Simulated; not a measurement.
## From formation energies to a reaction energy: InGe2O2

Method: DFT PBE, scalar-relativistic, plane waves, PAW. Settings: cutoff 420 eV, Γ-centred meshes spaced at most about 0.3 Å⁻¹, and about 0.25 Å⁻¹ or finer for metals (2π included), Gaussian smearing. No spin polarisation.

Energies over the elements count from the elements' standard structures at the same level (O₂ as a molecule), with no fitted energy shifts.

All energies are static (0 K, no zero-point motion). In InGe2O2 P-3m1 an odd number of electrons in the primitive cell allows no gap without spin; a larger cell or a magnetic state could open one.

A trial structure of InGe2O2 (reached from: NdAl2Ge2 type (P-3m1); relaxed: space group P-3m1 (No. 164), a = 3.618 Å, c = 8.549 Å) has a formation energy of -0.629 eV/atom. At its composition the lowest mixture among the elements and 7 reference phases computed alike (others may be missing) consists of these:

| phase | source | ΔE_f (eV/atom) |
| --- | --- | --- |
| Ge (solid) | element | -0.003 |
| In2O3 (Ia-3) | Materials Project | -1.556 |
| In2Ge2O7 (C2/m) | COD | -1.592 |

The lowest database cell of Ge (-0.003) lies slightly below the reference, hence the non-zero entry.

Problem. Write the balanced decomposition and find its energy per atom, per formula unit and per mole of formula units.

Solution. Balancing In, Ge and O gives 8 InGe2O2 → 14 Ge + 3 In2O3 + In2Ge2O7. The left side holds 40 atoms, and the products take 14/40 (Ge), 15/40 (In2O3) and 11/40 (In2Ge2O7) of them. The mixture therefore lies at 14/40 × (-0.003) + 15/40 × (-1.556) + 11/40 × (-1.592) = -1.022 eV/atom. The reaction energy is -1.022 − (-0.629) = -0.393 eV/atom. Times 5 atoms that is -1.965 eV per InGe2O2, and times 96.485 it is -190 kJ per mole of InGe2O2. Decomposition is downhill, so the trial structure is unstable against this mixture.
